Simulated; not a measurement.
NaYZnS3O12 — ¹⁷O NMR of the central transition

Cell: a Materials Project structure (computed, not necessarily an observed phase), atoms as given.

Space group R3c:H (No. 161); a = 8.9542, c = 23.6462 Å, γ = 120.00°.

```
site  Wyckoff  site symmetry       x       y       z
  Na       6a             3.  0.0000  0.0000  0.5056
   Y       6a             3.  0.0000  0.0000  0.3521
  Zn       6a             3.  0.0000  0.0000  0.6513
   S      18b              1  0.6231  0.6562  0.4156
 O13      18b              1  0.1866  0.9709  0.6978
 O19      18b              1  0.8049  0.0165  0.3004
 O25      18b              1  0.1930  0.1674  0.5884
 O31      18b              1  0.7985  0.8133  0.4115
```

One atom of each set is listed; the run and its k-mesh use a cell of 36 atoms with edges of 9.43, 9.43, 9.43 Å.

Method: Kohn–Sham DFT, r2SCAN, plane waves and PAW, scalar-relativistic, 500 eV cutoff, Γ-centred 3×3×3 k-points, Fermi–Dirac smearing 0.02 eV.

¹⁷O has I = 5/2 and Q = -25.58 mb (Pyykkö 2018); at 16.4 T its Larmor frequency is ν₀ = 94.7 MHz. Only the quadrupole interaction is simulated: positions count from each site's isotropic chemical shift, and J coupling is left out, as are shift anisotropy and dipolar coupling, which fast spinning averages.

Problem. Give C_Q, η, the quadrupolar product P_Q = |C_Q|(1 + η²/3)^½, the second-order isotropic shift and the breadth of the pattern (fast magic-angle spinning) for each O site.

Solution. 

```
site                                                     first shell  C_Q (MHz)     η  P_Q (MHz)  δ_QIS (ppm)  breadth (kHz)
 O13                       1 S at 1.48 Å, 1 Zn at 2.12 Å, angle 153°      -9.60  0.10       9.61        -61.8           12.9
 O19                        1 S at 1.48 Å, 1 Y at 2.20 Å, angle 155°      -8.61  0.04       8.62        -49.7           10.2
 O25  1 S at 1.49 Å, 1 Zn at 2.20 Å, angle 143°; also 1 Na at 2.54 Å      -9.28  0.21       9.35        -58.5           12.5
 O31   1 S at 1.50 Å, 1 Y at 2.24 Å, angle 145°; also 1 Na at 2.83 Å      -8.88  0.10       8.89        -52.9           11.1
```

δ_QIS = −(ν_Q²/30ν₀²)[I(I+1) − 3/4](1 + η²/3) × 10⁶ ppm with ν_Q = 3|C_Q|/[2I(2I−1)]; it falls as 1/B₀² in ppm, and the breadth as 1/B₀ in kHz.

At O13, O19, O25 and O31 V_zz points along the shorter of its two bonds, to S (within 4°) in each case.

The largest force is 0.5 eV/Å, so the atoms aren't at the calculated equilibrium and relaxing them would move these values. Without spin–orbit coupling (the program notes it for Y) the gradients can shift by some per cent, and by up to a factor of two, as the program warns.

Timing: the run behind this (36 atoms in its input) took 91 s of wall time on one thread of Intel Xeon Platinum 8488C (Sapphire Rapids). Launch command: `dft run input.yaml --threads 1 --pin off --max-ram 2560MiB --backend cpu --events-out ev --progress --plain --runs-dir out`. The host was shared, so the time is rough. The program was a development build.
